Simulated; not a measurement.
PaS₂ in the fluorite structure, explained

Method: PBE, scalar-relativistic; collinear spin; PAW, 420 eV, Γ-centred 10×10×10 mesh, 0.05 eV Gaussian smearing. The datasets are the program's generated set soft_2.

The cell came from substitution into a structure type; whether the compound takes it is for experiment to say.

The relaxed structure (symmetry read at 0.01 Å). The structure is cubic, space group Fm-3m (No. 225). Conventional cell: a = 6.502 Å, b = 6.502 Å, c = 6.502 Å, α = 90.00°, β = 90.00°, γ = 90.00°. Pa (site symmetry m-3m) is surrounded by 8 S at 2.82 Å. S (site symmetry -43m) has 4 Pa at 2.82 Å as nearest neighbours. (Shells end 15 % past the nearest neighbour.)

Results at this level of theory:

* Volume: 22.90 Å³/atom
* Band gap: zero (metallic)
* Density of states at the Fermi level: about 1 states/(eV·atom)
* Magnetic state: ferromagnetic
* Site spin moments: Pa 0.82 μB
* Spin moment of the cell: 1.00 μB
* Bader charges: Pa 2.16; S -1.08 e
* f electrons (orthogonalised atomic orbitals): Pa 1.94
* Formation energy from the elements (0 K, uncorrected): -1.65 eV/atom
* Bulk modulus (Birch–Murnaghan): 89 GPa

Formal charges Pa⁴⁺, S²⁻ leave Pa⁴⁺ with an open 5f¹ shell. Nothing in this functional splits the part-filled shell enough, so f states lie at the Fermi level.

Hund's first rule gives Pa⁴⁺ with 1 f electron 1 unpaired spin, a spin moment of 1 μB; the run has 0.82 μB on Pa (atomic spheres) and 1.94 f electrons on orthogonalised orbitals. The cell's whole moment is 1.00 μB for each Pa, so the spin is fully polarised, and the shortfall is spin outside the integration region. Without spin–orbit coupling the orbital moment, which opposes the spin in such a shell (free ion: L = 3 beside 2S = 1), is missing, so this isn't the moment that neutrons would see.

Bader charges against formal ones: Pa +2.16 (+4), S −1.08 (−2). The cations give up 54 % of the formal charge; Bader charges stay under formal ones because the anions' density reaches into the cations' basins, the more so the higher the formal charge and the softer the anion.

Question: How stiff is it, in energy terms?

Answer: B0·V0 = 88.5 GPa × 22.88 Å³ = 12.64 eV/atom sets the scale: near the minimum ΔE ≈ ½ B0 V0 x², with x = V/V0 − 1, and a pressure of 0.9 GPa squeezes the volume by about 1 %. At the ends of the curve: x = −5.4 % predicts 18.6 meV/atom and the run gives 20.7; x = +10.1 % predicts 64.4 meV/atom and the run gives 53.2. The lopsidedness is anharmonic: atoms resist being pushed together more than being pulled apart.

Without a U or exact exchange the f states pile up at the Fermi level, so the metal found here may be the functional's error. Scalar-relativistic only: spin–orbit splittings of the heavy atoms' levels are missing. The run wasn't fully tested for a lower electronic state. Site moments are of spin, integrated over atomic spheres.

Cost: 8 of the runs behind this (inputs of 3 atoms) took 8 to 68 s of wall time each (median 8.9 s), on 2 threads (processor not recorded). The program was a development build.
